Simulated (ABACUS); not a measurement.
Set-up for a self-consistent single point of SiNi (Pnma, 8 atoms in the cell; from Materials Project mp-351, changed as shown).

```
SiNi
1.0
    5.14154     0.00000     0.00000
    0.00000     3.35451     0.00000
    0.00000     0.00000     5.56978
Si Ni
4 4
Direct
  0.82109   0.75000   0.58232
  0.17891   0.25000   0.41768
  0.67891   0.25000   0.08232
  0.32109   0.75000   0.91768
  0.50795   0.25000   0.68852
  0.49205   0.75000   0.31148
  0.99205   0.75000   0.18852
  0.00795   0.25000   0.81148
```

All values come from this method and carry its errors: PBEsol, PseudoDojo 0.4 standard norm-conserving PBEsol (tails mended) pseudopotentials (plane waves; ABACUS).

ABACUS settings:

* **KPT**: Gamma 3 4 3 0 0 0
* **basis_type**: pw
* **dft_functional**: PBESOL
* **ecutwfc**: 98 Ry
* **smearing_method**: fd
* **smearing_sigma**: 0.00367493 Ry
* **potentials**: PseudoDojo 0.4 standard norm-conserving PBEsol (tails mended)
* **symmetry**: 1
* **ks_solver**: dav_subspace
* **scf_nmax**: 100
* **scf_thr**: 1.0e-09 Ry
* **mixing_type**: broyden

Results:

- Number of valence electrons: 88
- Number of bands: 54
- Number of k-points after the program's reduction: 12
- Number of plane waves (most at a k-point): 10652
- Number of SCF iterations: 9
- FFT grid: 64 × 40 × 72
- Free energy E − TS: -18713.2609 eV
- Fermi level (on the code's own zero): 14.89 eV
- Pressure: -2.75 GPa
- Largest force (vector length): 0.177 eV/Å

Forces (eV/Å):
```tsv
atom	Fx	Fy	Fz
Si1	-0.035	0.000	0.173
Si2	0.035	0.000	-0.173
Si3	0.035	0.000	0.173
Si4	-0.035	0.000	-0.173
Ni5	0.051	0.000	0.026
Ni6	-0.051	0.000	-0.026
Ni7	-0.051	0.000	0.026
Ni8	0.051	0.000	-0.026
```

Stress (GPa, positive for compression):
```
-2.36   0.00   0.00
 0.00  -3.94   0.00
 0.00   0.00  -1.94
```

For comparison: a first run was changed to give this one (lattice vector b scaled by 1.01), and from it to this one the free energy rises by 2.2 meV/atom, the pressure goes from -0.92 to -2.75 GPa and the largest force goes from 0.107 to 0.177 eV/Å.

The run has no spin polarisation, so moments on Ni cannot form. The structure comes from a collection of computed structures, made at another level of theory; the collection holds predicted forms beside known ones. No clean gap shows at this smearing width and mesh (spacing up to 0.47 Å⁻¹); the mesh is coarse for partly filled bands, so the values carry mesh errors.

Cost on one core: around 120 core-seconds (rough).

“Tails mended”: in these copies of the files the far tail of each local potential was reset to the Coulomb form.
